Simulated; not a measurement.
InPt₃ (Cu3Au type, space group No. 221) is relaxed with the unnamed program at the PBE level (PAW). What lattice parameters of the conventional cell result?

a = 4.049 Å.

Space group Pm-3m (Cu3Au type). The first step of the workflow began from a Materials Project structure, measured or hypothetical; the Crystallography Open Database files this formula in space group No. 221, but the cells were not matched. Whether it is the stable phase at ambient conditions was not checked. Symmetry was held in the PBE relaxation; whether a distortion lowers the energy is not shown. The run is not spin-polarised. Scalar-relativistic: spin–orbit coupling is off unless named, which matters more the heavier the elements.

Potentials: the earlier of the program's two PAW sets.
